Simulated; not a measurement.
HfO2:
```
CELL_PARAMETERS angstrom
      0.00000     2.52923     2.52923
      2.52923     0.00000     2.52923
      2.52923     2.52923     0.00000
ATOMIC_POSITIONS crystal
  Hf 0.00000 0.00000 0.00000
  O  0.25000 0.25000 0.25000
  O  0.75000 0.75000 0.75000
```

Relaxed with r²SCAN.

### Question
Give charges and volumes of the independent atoms from Bader basins, r²SCAN in a plane-wave PAW code.

### Answer


```csv
atom,Bader charge (e),Bader volume (Å³)
Hf1,+2.77,9.6
O2,-1.39,11.4
```

Space group Fm-3m (fluorite). This is a known high-temperature phase of the composition, computed here at zero pressure and temperature. The r²SCAN relaxation kept the symmetry of its start. At this level the phase is dynamically unstable (imaginary phonons). The run is not spin-polarised. Spin–orbit coupling is left out wherever it is not named.

Potentials: the later of the program's two PAW sets.
